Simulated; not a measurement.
CsGeI3:
```yaml
crystal:
  lattice:
    - [4.12286, 2.38033, 3.39422]
    - [-4.12286, 2.38033, 3.39422]
    - [0.00000, -4.76067, 3.39422]
  atoms:
    - { symbol: Cs, position: [0.59481, 0.59481, 0.59481] }
    - { symbol: Ge, position: [0.11207, 0.11207, 0.11207] }
    - { symbol: I, position: [0.09336, 0.09336, 0.59440] }
    - { symbol: I, position: [0.09336, 0.59440, 0.09336] }
    - { symbol: I, position: [0.59440, 0.09336, 0.09336] }
```

Relaxed with PBEsol. Special points in fractions of this cell's reciprocal vectors: Γ (0.000, 0.000, 0.000); T (0.500, 0.500, 0.500); H2 (0.505, 0.495, 0.500); H0 (0.500, -0.495, 0.495); L (0.500, 0.000, 0.000); S0 (0.497, -0.497, 0.000); S2 (0.503, 0.000, 0.497); F (0.500, 0.000, 0.500).

Task: List the band energies nearest the valence-band maximum at these points for the unnamed program at the PBEsol level (PAW).

Result: In eV from the valence-band maximum; about four levels below and three above (degenerate sets whole), none deeper than 8.9 eV; points with the same levels are listed once.

```csv
k,below,above
Γ,-2.00 -1.73 -1.73 -1.73,2.75 3.27 3.27
T,-1.20 -1.20 -1.20 0.00,0.41 0.47 0.47
H2,-1.20 -1.20 -1.20 0.00,0.41 0.47 0.48
L,-2.30 -1.98 -1.95 -1.34,1.14 4.22 4.49
S0,-2.46 -2.46 -2.18 -1.23 -0.66,0.86 0.93 4.70
```

Space group R3m. The first step of the workflow began from a Materials Project structure, measured or hypothetical; the Crystallography Open Database files this formula in space group No. 160, but the cells were not matched. Whether it is the stable phase at ambient conditions was not checked. The PBEsol relaxation kept the symmetry of its start; whether a distortion lowers the energy is not shown. Scalar-relativistic: spin–orbit coupling is off unless named, which matters more the heavier the elements.

Potentials: the later of the program's two PAW sets.
